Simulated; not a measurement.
The relaxed structure here is a generated cell of GaN: the first start was made by placing the elements on the sites of a structure type, and the end was not matched to a known phase here, so it may be hypothetical. Known forms of GaN include space group No. 186, 216.

A relaxed structure of GaN. Calculation: PBEsol (plane waves to 420 eV, PAW, scalar-relativistic).

```xyz
2
Lattice="2.7034 0.0000 0.0000 0.0000 2.7034 0.0000 0.0000 0.0000 2.7034" Properties=species:S:1:pos:R:3 pbc="T T T"
Ga     0.0000     0.0000     0.0000
N      1.3517     1.3517     1.3517
```

Task: Find the space group and the Wyckoff positions (tolerance 0.01 Å).

Result: Space group Pm-3m (No. 221); a = b = c = 2.7034 Å, α = β = γ = 90.00°

```tsv
atom	site	symmetry	x	y	z
Ga	1a	m-3m	0.0000	0.0000	0.0000
N	1b	m-3m	0.5000	0.5000	0.5000
```

This is the CsCl type.

Task: Give the shortest distances between elements (the closest pairs, up to four, under 3.6 Å).

Result: Ga–N 2.34 Å; Ga–Ga 2.70 Å; N–N 2.70 Å.

```yaml
volume_per_atom: 9.88 Å³
band_gap: no gap (metallic)
Density of states at the Fermi level: about 0.56 states/eV/atom (0.05 eV Fermi–Dirac broadening, 17×17×17 k-mesh)
```

No spin polarisation in the result.

The run could not lose the symmetry of its start: the end is stationary, and may be a saddle point rather than a minimum.

All atoms sit on sites fixed by symmetry, so only the cell could relax.
